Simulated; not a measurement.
Mo$_{2}$H$_{2}$NO$_{2}$:
```
CELL_PARAMETERS angstrom
      2.79891     0.00000     0.00000
     -1.39946     2.42393     0.00000
      0.00000     0.00000    42.00000
ATOMIC_POSITIONS crystal
  H  0.33333 0.66667 0.40820
  O  0.33333 0.66667 0.43122
  Mo 0.66667 0.33333 0.46541
  N  0.00000 0.00000 0.50000
  Mo 0.33333 0.66667 0.53459
  O  0.66667 0.33333 0.56878
  H  0.66667 0.33333 0.59180
```
Free-standing layer in the xy plane with vacuum along z and no interaction between images.

Relaxed with r²SCAN+D4. Special points in fractions of this cell's reciprocal vectors: Γ (0.000, 0.000, 0.000); M (0.500, 0.000, 0.000); K (0.333, 0.333, 0.000).

Question: List the band energies nearest the Fermi level at these points for plane-wave PAW r²SCAN+D4 with spin–orbit coupling.

Answer: In eV from the Fermi level; about four levels below and three above (degenerate sets whole), none deeper than 8.9 eV; points with the same levels are listed once.

```tsv
k	below	above
Γ	-0.12 -0.12 -0.10 -0.10	1.17 1.17 1.26 1.26
M	-4.11 -4.11 -2.75 -2.75	1.59 1.59 1.74 1.74
K	-0.46 -0.46 -0.20 -0.20	1.14 1.14 1.15 1.15
```

Space group P-3m1 (M2XT2 MXene (fcc sites)-type). The layer was typed in or built on a layer type; whether it exists free-standing was not checked. The r²SCAN+D4 relaxation kept the symmetry of its start; whether a distortion lowers the energy is not shown. The workflow began spin-polarised and lost its moments. No Hubbard U is applied.

Potentials: the later of the program's two PAW sets.
